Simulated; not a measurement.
YbGe2 (MoSi2 or CaC2 type, space group No. 139) at seven volumes, plane-wave PAW PBE, shape and atoms relaxed at each. One row is withheld.

```json
[
 {"V (Å³/atom)": "19.530", "P (GPa)": "6.31"},
 {"V (Å³/atom)": "20.174", "P (GPa)": "3.82"},
 {"V (Å³/atom)": "20.818", "P (GPa)": "1.74"},
 {"V (Å³/atom)": "21.462", "P (GPa)": "0.00"},
 {"V (Å³/atom)": "22.106", "P (GPa)": "?"},
 {"V (Å³/atom)": "22.750", "P (GPa)": "-2.73"},
 {"V (Å³/atom)": "23.394", "P (GPa)": "-3.83"}
]
```

Fit the shown pressures and predict the withheld one.

P = (3/2)B₀(x^(7/2) − x^(5/2))[1 + (3/4)(B′ − 4)(x − 1)] with x = (V₀/V)^(2/3). Least squares on the six rows gives V₀ = 21.459 Å³/atom, B₀ = 53.8 GPa, B′ = 4.60. At V = 22.106, x = 0.9804 and P = -1.49 GPa. The run itself gave -1.45 GPa.

Space group I4/mmm (MoSi2 or CaC2 type). The cell is a constructed one: a structure type filled with these elements; neither database checked (COD, Materials Project) lists it. Whether it is the stable phase at ambient conditions was not checked. The cell was relaxed with PBE under the symmetry of its start; whether a distortion lowers the energy is not shown. The workflow began spin-polarised and lost its moments. The 4f shell is in the valence. No Hubbard U is applied. Scalar-relativistic: spin–orbit coupling is off unless named, which matters more the heavier the elements.

Potentials: the later of the program's two PAW sets.
